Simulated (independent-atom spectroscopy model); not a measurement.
Electron-excited X-ray lines of Cs₂Li₃Br₅

Material: Cs₂Li₃Br₅, density 3.648 g/cm³ (from a DFT-relaxed cell). Calculated thin-foil intensities (RBEB ionisation, xraylib yields and rates) for an ideal detector. Only a fixed set of main lines is modelled (Kα, Kβ; from Sc Lℓ, Lη, Lα, Lβ1-4,6,15, Lγ1-3; from Gd Mα and Mβ, which are rough), and Siegbahn partners within 80 eV are merged at their weighted mean. Lines under 0.5 % are left out.

Input settings:

```yaml
task: "edx"
elements: ["Cs", "Li", "Br"]
counts: [2, 3, 5]
density: 3.648   # g/cm^3
beam_energy: 200.0   # keV
range_end: 40   # keV
```

Conditions: 200 keV beam, spectrum up to 40 keV.

```csv
energy (keV),assignment,relative intensity
1.293,Br Lℓ,4.3
1.339,Br Lη,1.6
1.481,"Br Lα1,2",100.0
1.523,Br Lβ6,0.50
1.526,Br Lβ1,43.0
1.598,"Br Lβ3,4",5.8
3.795,Cs Lℓ,1.4
4.285,"Cs Lα1,2",35.8
4.620,Cs Lβ1,16.0
4.690,"Cs Lβ3,4",6.3
4.935,"Cs Lβ2,15",5.4
5.281,Cs Lγ1,2.5
5.549,"Cs Lγ2,3",1.4
11.908,"Br Kα1,2",70.2
13.290,"Br Kβ1,3",10.7
13.469,Br Kβ2,0.81
30.625,Cs Kα2,2.8
30.973,Cs Kα1,5.1
34.964,"Cs Kβ1,3",1.5
```

No peak is listed for Li: its lines are not excited, lie outside the range or fall under the cut.
